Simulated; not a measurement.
AlSn₂C₄ and its competing phases

The calculation used an electronic-structure code, DFT PBE, scalar-relativistic, plane waves, PAW. All cells share a 420 eV cutoff and Γ-centred k meshes spaced at most about 0.3 Å⁻¹ (about 0.25 or finer for metals, 2π included). No spin polarisation.

Energies over the elements count from the elements' standard structures at the same level, with no fitted energy shifts. The references include grey tin.

Temperature and zero-point effects are left out. In AlSn2C4 F-43m an odd number of electrons in the primitive cell allows no gap without spin; a larger cell or a magnetic state could open one. The reference form of C is held partly by dispersion forces, which this level lacks.

The competitors are the elements and 2 reference phases of this chemical system (from databases or known types: Al4C3, SnC2), relaxed at the same level; other known phases may be missing.

The candidate was reached from: random cell.

```cif
data_structure
_symmetry_space_group_name_H-M 'F-43m'
_symmetry_Int_Tables_number 216
_cell_length_a 9.6171
_cell_length_b 9.6171
_cell_length_c 9.6171
_cell_angle_alpha 90.000
_cell_angle_beta 90.000
_cell_angle_gamma 90.000
_cell_volume 889.46
loop_
_atom_site_label
_atom_site_type_symbol
_atom_site_symmetry_multiplicity
_atom_site_Wyckoff_symbol
_atom_site_fract_x
_atom_site_fract_y
_atom_site_fract_z
_atom_site_occupancy
Al1 Al 4 d 0.25000 0.25000 0.75000 1
Sn1 Sn 4 c 0.25000 0.25000 0.25000 1
Sn2 Sn 4 a 0.00000 0.00000 0.00000 1
C1 C 16 e 0.37502 0.37502 0.12498 1
```

Problem. Where does it stand against these competitors?

Solution. Not stable. Its formation energy is 2.995 eV/atom. The lowest competing mixture at this composition is this:

```
phase     space group   source  share of atoms  ΔE_f (eV/atom)
   Sn               -  element          0.2857           0.000
    C               -  element          0.4643         -0.0002
Al4C3  R-3m (No. 166)      COD          0.2500          -0.089
```

The lowest database cell of C (-0.0002) lies slightly below the reference, hence the non-zero entry.

The mixture lies at -0.022 eV/atom, and the candidate lies 3.02 eV/atom above it. The candidate matches no cell in the subsets of the Crystallography Open Database and the Materials Project at hand. The margin is far too high for a likely synthesis.
